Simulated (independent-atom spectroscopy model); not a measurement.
Peak areas are calculated for a homogeneous solid (computed cross sections, dipole angular factors, TPP-2M paths, tabulated binding energies of the elements, no chemical shifts). The TPP-2M gap parameter is set to 0, which shortens the paths if the solid is an insulator. Listed are full shells bound by more than 14 eV, with kinetic energy above 150 eV and area above 1 % of the strongest (a doublet is listed only if both partners pass the cuts on binding and kinetic energy, and then whole if its stronger partner passes 1 %); Auger lines and the 2s levels of N, O and F are left out, and shallow levels are bands in real solids. Conditions: photon energy 1486.7 eV, 90° between source and analyser; density 3.192 g/cm³.

Question: Which composition gives this spectrum?

| binding energy (eV) | relative intensity |
| --- | --- |
| 42.2 | 19.7 |
| 47.2 | 23.8 |
| 49.3 | 5.0 |
| 74.1 | 10.9 |
| 82.3 | 12.3 |
| 88.6 | 10.5 |
| 162.5 | 65.8 |
| 163.6 | 33.6 |
| 230.9 | 96.5 |
| 574.1 | 90.1 |
| 583.8 | 46.2 |
| 638.7 | 100.0 |
| 649.9 | 51.1 |
| 696.0 | 46.7 |
| 769.1 | 46.5 |
| 1303.0 | 50.5 |

In this model the signal per atom, relative to the largest, is 0.901 for the peak at 574.1, 1.00 for the peak at 638.7, 0.505 for the peak at 1303.0, 0.241 for the peak at 230.9.

A. MgMnCrS₄
B. Mg₂Mn₃CrS₈
C. Mg₂MnCr₃S₈
D. Mg₂Mn₂Cr₃S₂

Answer: A. Assignments: 42.2 Cr 3p, 47.2 Mn 3p, 49.3 Mg 2p, 74.1 Cr 3s, 82.3 Mn 3s, 88.6 Mg 2s, 162.5 S 2p3/2, 163.6 S 2p1/2, 230.9 S 2s, 574.1 Cr 2p3/2, 583.8 Cr 2p1/2, 638.7 Mn 2p3/2, 649.9 Mn 2p1/2, 696.0 Cr 2s, 769.1 Mn 2s, 1303.0 Mg 1s. Intensity over signal per atom gives Cr 90.1/0.901 ≈ 100, Mn 100.0/1.00 ≈ 100, Mg 50.5/0.505 ≈ 100, S 96.5/0.241 ≈ 400, in the ratio 1 : 1 : 1 : 4.
